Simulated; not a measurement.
SrHfN2:
```cif
data_Hf3N6Sr3
_chemical_formula_sum 'Sr3 Hf3 N6'
_space_group_name_H-M_alt 'R-3m :H'
_space_group_IT_number 166
_space_group_name_Hall '-R 3 2"'
_cell_length_a 3.34103
_cell_length_b 3.34103
_cell_length_c 17.71191
_cell_angle_alpha 90.000
_cell_angle_beta 90.000
_cell_angle_gamma 120.000
loop_
_atom_site_label
_atom_site_type_symbol
_atom_site_symmetry_multiplicity
_atom_site_Wyckoff_symbol
_atom_site_fract_x
_atom_site_fract_y
_atom_site_fract_z
_atom_site_occupancy
Sr1 Sr 3 a 0.00000 0.00000 0.00000 1
Hf1 Hf 3 b 0.00000 0.00000 0.50000 1
N1 N 6 c 0.00000 0.00000 0.23281 1
```
(The calculation used a cell of 4 atoms; values per cell refer to that cell.)

Relaxed at zero pressure with the unnamed program at the r²SCAN level (PAW).

The volume is lowered by 3 % and shape and atoms relax at that volume. What pressure results, and how do the axes share the change?

5.4 GPa; a -1.0 %, b -1.0 %, c -1.0 %; the energy rises by 7 meV/atom.

The gap sampled on the k-mesh is 0.63 eV before. And after?

0.58 eV.

Give the new structure.


Space group R-3m, hexagonal axes (No. 166); a = b = 3.3064 Å, c = 17.5418 Å, α = β = 90.00°, γ = 120.00°

```json
[
 {"atom": "Sr", "site": "3a", "symmetry": "-3m", "x": "0.0000", "y": "0.0000", "z": "0.0000"},
 {"atom": "Hf", "site": "3b", "symmetry": "-3m", "x": "0.0000", "y": "0.0000", "z": "0.5000"},
 {"atom": "N", "site": "6c", "symmetry": "3m", "x": "0.0000", "y": "0.0000", "z": "0.2332"}
]
```

The phase is kept; no other phase was compared at this pressure.

The workflow started from a Materials Project entry (that database holds measured and hypothetical structures alike); the Crystallography Open Database copy checked does not list it. Its standing as an ambient phase is unchecked. The cell was relaxed with r²SCAN under the symmetry of its start; whether a distortion lowers the energy is not shown. The run is not spin-polarised. Spin–orbit coupling is left out wherever it is not named.

Potentials: the later of the program's two PAW sets.
